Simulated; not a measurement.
The relaxed structure here is a generated cell of TiTe2: the first start was made by placing the elements on the sites of a structure type, and the end was not matched to a known phase here, so it may be hypothetical. Known forms of TiTe2 include space group No. 164.

One stationary structure of TiTe$_{2}$. Level of theory: PBEsol (plane waves to 420 eV, PAW, scalar-relativistic).

```
CELL_PARAMETERS angstrom
      6.05130     0.00000     0.00000
      0.00000     6.96246     0.00000
      0.00000     0.00000     3.61555
ATOMIC_POSITIONS crystal
  Ti 0.50000 0.50000 0.50000
  Ti 0.00000 0.00000 0.00000
  Te 0.71737 0.84943 0.50000
  Te 0.21737 0.65057 0.00000
  Te 0.78263 0.34943 0.00000
  Te 0.28263 0.15057 0.50000
```

**Question.** Find the space group and the Wyckoff positions (tolerance 0.01 Å).

**Answer.** Space group Pnnm (No. 58); a = 6.051 Å, b = 6.962 Å, c = 3.616 Å, α = β = γ = 90.00°

```
atom  site  symmetry       x       y       z
----  ----  --------  ------  ------  ------
Ti      2a     ..2/m  0.0000  0.0000  0.0000
Te      4g       ..m  0.2174  0.6506  0.0000
```

This is the AFLOW prototype AB2_oP6_58_a_g (as in Fe2C).

**Question.** Give the shortest distances between elements (the closest pairs, up to four, under 3.6 Å).

**Answer.** Te–Ti 2.70 Å; Te–Te 3.36 Å.

| Item | Value |
|---|---|
| Volume per atom | 25.39 Å³ |
| Band gap | zero (metallic) |
| Density of states at the Fermi level | about 0.34 states/eV/atom (0.05 eV Fermi–Dirac broadening, 8×7×13 k-mesh) |

No spin polarisation in the result.

The run could not lose the symmetry of its start; a randomly shaken copy of 12 atoms returns to this structure.
